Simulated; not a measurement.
A run. Input:

Input:
```yaml
crystal:
  lattice:
    - [3.0475531036, 0.0, 0.0]
    - [-1.5237765518, 2.6392584071, 0.0]
    - [0.0, 0.0, 13.14887]
  atoms:
    - { symbol: Al, position: [0.6666666667, 0.3333333333, 0.25] }
    - { symbol: Al, position: [0.3333333333, 0.6666666667, 0.75] }
    - { symbol: Mo, position: [0.6666666667, 0.3333333333, 0.91065] }
    - { symbol: Mo, position: [0.3333333333, 0.6666666667, 0.08935] }
    - { symbol: Mo, position: [0.3333333333, 0.6666666667, 0.41065] }
    - { symbol: Mo, position: [0.6666666667, 0.3333333333, 0.58935] }
    - { symbol: C, position: [0.0, 0.0, 0.0] }
    - { symbol: C, position: [0.0, 0.0, 0.5] }
kpoints:
  mp_grid: { grid: [9, 9, 2] }
hamiltonian:
  xc: r2scan
  pseudopotentials: { paw: { folder: ./paw }, kind: paw }
scf:
  occupations: { method: gaussian, width: 0.05 }
relax:
  f_tol: 0.02
  max_steps: 150
  cell: {}
output: { eigenvalues: true }
```

Output (shortened):

```
Pseudopotential: Al, paw, valence charge 3
Pseudopotential: Mo, paw, valence charge 14
Pseudopotential: C, paw, valence charge 4
Functional definition: r2SCAN
Crystal: 8 atoms, lattice volume = 105.760 Å³
Basis set: ecut = 500 eV, 2735 PW (Γ), exchange–correlation on 96×96×384 points (64 copies of the dense FFT grid, shifted against one another)
Bands: 43, of which v1, the nominal top of the filled ones, is band 35 counted from 1 (34 counted from 0)
Symmetry: 24 space group operations
Space group: P63/mmc (ITA 194), of the structure as read, at distance tolerance 4.7e-5 Å
k-points: 24 of 162
SCF 1 converged in 9 iterations: F = -21456.009642 eV  dr2 = 2.45e-8
relax step   1: F+E_penalty+E_count = -21456.00964184 eV  Δ(F+E_penalty+E_count) = +0.000e0 eV  max|allowed force component| = 7.095e-2 eV/Å  Δτ_max = 0.0000 Å  P = +0.107 GPa  Ω = 105.760 Å³  (9 SCF iters, dr2 threshold 1.00e-7 eV, accepted)
Crystal: 8 atoms, lattice volume = 105.735 Å³
Basis set: ecut = 500 eV, 2761 PW (Γ), exchange–correlation on 96×96×384 points (64 copies of the dense FFT grid, shifted against one another)
SCF 2 converged in 6 iterations: F = -21456.046136 eV  dr2 = 4.50e-7
relax step   2: F+E_penalty+E_count = -21456.04613577 eV  Δ(F+E_penalty+E_count) = -3.649e-2 eV  max|allowed force component| = 1.184e-1 eV/Å  Δτ_max = 0.0049 Å  P = -0.016 GPa  Ω = 105.735 Å³  energy of the carried Pulay correction = +4.932e-6 eV  (6 SCF …
Crystal: 8 atoms, lattice volume = 105.664 Å³
Basis set: ecut = 500 eV, 2713 PW (Γ), exchange–correlation on 96×96×384 points (64 copies of the dense FFT grid, shifted against one another)
SCF 3 converged in 6 iterations: F = -21456.055780 eV  dr2 = 7.77e-8
relax step   3: F+E_penalty+E_count = -21456.05577986 eV  Δ(F+E_penalty+E_count) = -9.644e-3 eV  max|allowed force component| = 1.939e-3 eV/Å  Δτ_max = 0.0040 Å  P = -0.017 GPa  Ω = 105.664 Å³  energy of the carried Pulay correction = +1.894e-5 eV  (6 SCF …
Crystal: 8 atoms, lattice volume = 105.637 Å³
Basis set: ecut = 500 eV, 2725 PW (Γ), exchange–correlation on 96×96×384 points (64 copies of the dense FFT grid, shifted against one another)
SCF 4 converged in 4 iterations: F = -21456.055889 eV  dr2 = 5.15e-8
relax step   4: F+E_penalty+E_count = -21456.05588949 eV  Δ(F+E_penalty+E_count) = -1.096e-4 eV  max|allowed force component| = 4.152e-3 eV/Å  Δτ_max = 0.0002 Å  P = +0.016 GPa  Ω = 105.637 Å³  energy of the carried Pulay correction = +2.428e-5 eV  (4 SCF …
Crystal: 8 atoms, lattice volume = 105.637 Å³
Basis set: ecut = 500 eV, 2725 PW (Γ), exchange–correlation on 96×96×400 points (64 copies of the dense FFT grid, shifted against one another)
SCF 5 converged in 5 iterations: F = -21456.055869 eV  dr2 = 2.15e-11
relax step   5: F+E_penalty+E_count = -21456.05586927 eV  Δ(F+E_penalty+E_count) = +2.022e-5 eV  max|allowed force component| = 4.143e-3 eV/Å  Δτ_max = 0.0000 Å  P = +0.016 GPa  Ω = 105.637 Å³  stress off target by 4.10e-2 GPa  SCF on the basis re-selected at …
SCF converged after 5 iterations
Stability not checked: this state was not tested for a lower state beside it, because too few of the mixer's solves of this state at the end of the SCF gave a …
Free energy (F): -21456.055869 eV
Harris-Foulkes:  -21456.055869 eV  (|F-HF|=1.09e-11)
Internal energy: -21456.049268 eV  (E = F + TS)
E sigma→0 (E₀):  -21456.052569 eV
Entropy (-TS):   -0.006602 eV (-0.825 meV/atom)
Fermi energy:    16.603766 eV
--- Per-component energies (eV) ---
  E_band       = -416.662227
  E_kinetic    = 1908.263742
  E_local      = -5816.405291  (includes V_loc(G=0)·N_el)
  E_nonlocal   = 658.937806
  E_hartree    = 2299.467526
  E_xc         = -847.737393
  E_vxc        = -1174.434858  (∫ρ·V_xc dr)
  E_paw        = -14065.999041  (= ΣΔE_a)
  E_vpaw       = -666.625450  (= ΣTr[D̂ρ^β])
  E_aug_tail   = 0.000106  (compensation charges beyond the density's cutoff)
  E_vtau       = 74.666722  (kinetic-family band-sum trace: ∫τ·v_τ [+ j·A + Jᵃ·Aᵃ] dr)
  E_ewald      = -5591.522154
  E_core_change = -1.054568  (= ΣΔE_core)
  E_smearing   = -0.006602  (= −TS)
  E_closure    = 0.000000  (closes the sum)
  Σ components = -21456.055869   (vs F -21456.055869, Δ=0.00e0)
--- Forces (eV/Å), atoms counted from 1 ---
  atom   1  Al     0.00000000     0.00000000     0.00000000
  atom   2  Al     0.00000000     0.00000000     0.00000000
  atom   3  Mo     0.00000000     0.00000000    -0.00414264
  atom   4  Mo     0.00000000     0.00000000     0.00414264
  atom   5  Mo     0.00000000     0.00000000    -0.00414264
  atom   6  Mo     0.00000000     0.00000000     0.00414264
  atom   7  C      0.00000000     0.00000000     0.00000000
  atom   8  C      0.00000000     0.00000000     0.00000000
  max |Σ_I F_I| component: 2.31e-17 eV/Å
--- Stress (GPa, compression-positive) ---
        0.004205       0.000000       0.000000
        0.000000       0.004205       0.000000
        0.000000       0.000000       0.040954
  P = ⅓ Tr σ = 0.0165 GPa (0.165 kbar)
--- Band table (eV; the first three rows and the last of 24) ---
  k-point 0: bands = ["-46.8002", "-46.8000", "-46.7212", "-46.7210", "-20.4961", "-20.4897", "-19.9464", "-19.9393", "-19.8488", "-19.8488", "-19.8486", "-19.8486", "-19.7938", "-19.7938", "-19.7936", "-19.7936", "2.7640", "2.8588", "7.0490", "7.7520", …
  k-point 1: bands = ["-46.8001", "-46.8001", "-46.7211", "-46.7211", "-20.4929", "-20.4929", "-19.9428", "-19.9428", "-19.8487", "-19.8487", "-19.8487", "-19.8487", "-19.7937", "-19.7937", "-19.7937", "-19.7937", "2.8103", "2.8103", "7.3321", "7.3321", …
  k-point 2: bands = ["-46.7884", "-46.7882", "-46.7135", "-46.7134", "-20.4754", "-20.4693", "-19.9803", "-19.9758", "-19.9003", "-19.8977", "-19.8753", "-19.8752", "-19.8640", "-19.8635", "-19.8040", "-19.8039", "2.9371", "3.0132", "7.3398", "7.8658", …
  k-point 23: bands = ["-46.6661", "-46.6661", "-46.6660", "-46.6660", "-20.4156", "-20.4156", "-20.3568", "-20.3568", "-20.3564", "-20.3564", "-20.2130", "-20.2130", "-19.9927", "-19.9927", "-19.9897", "-19.9897", "3.9553", "3.9553", "10.0796", "10.0796", …
--- Relaxed structure (4 steps of the walk, 4 accepted, 1 SCFs on fresh bases) ---
  F+E_penalty+E_count = -21456.05586927 eV   max|allowed force component| = 4.143e-3 eV/Å   (the final SCF, on the basis selected at the relaxed cell)
  cell:  # Å, volume = 105.6370 Å³
    - [3.0096545789943465, 0.0, 0.0]
    - [-1.5048272894971733, 2.6064373220252635, 0.0]
    - [0.0, 0.0, 13.466418608236333]
  atoms:
    - { symbol: Al, position: [0.6666666666666665, 0.3333333333333333, 0.24999999999999997] }
    - { symbol: Al, position: [0.3333333333333333, 0.6666666666666666, 0.7499999999999999] }
    - { symbol: Mo, position: [0.6666666666666665, 0.3333333333333333, 0.9107077464122472] }
    - { symbol: Mo, position: [0.3333333333333333, 0.6666666666666666, 0.08929225358775277] }
    - { symbol: Mo, position: [0.3333333333333333, 0.6666666666666666, 0.41070774641224717] }
    - { symbol: Mo, position: [0.6666666666666665, 0.3333333333333333, 0.5892922535877528] }
    - { symbol: C, position: [0.0, 0.0, 0.0] }
    - { symbol: C, position: [0.0, 0.0, 0.49999999999999994] }
```

Cost: roughly 60 core-seconds on shared cores.

Space group P6_3/mmc. The start of the workflow was typed in or built on a structure type; neither database checked (COD, Materials Project) lists it. Its standing as an ambient phase is unchecked. Symmetry was held in the r²SCAN relaxation; its stability against distortions is not shown here. No spin polarisation was allowed. Scalar-relativistic: spin–orbit coupling is off unless named, which matters more the heavier the elements.

Potentials: the earlier of the program's two PAW sets. The files were generated under PBE; for other functionals the program regenerates the frozen cores, and for LDA and PBEsol the local potential too.

The program is a plane-wave DFT code.
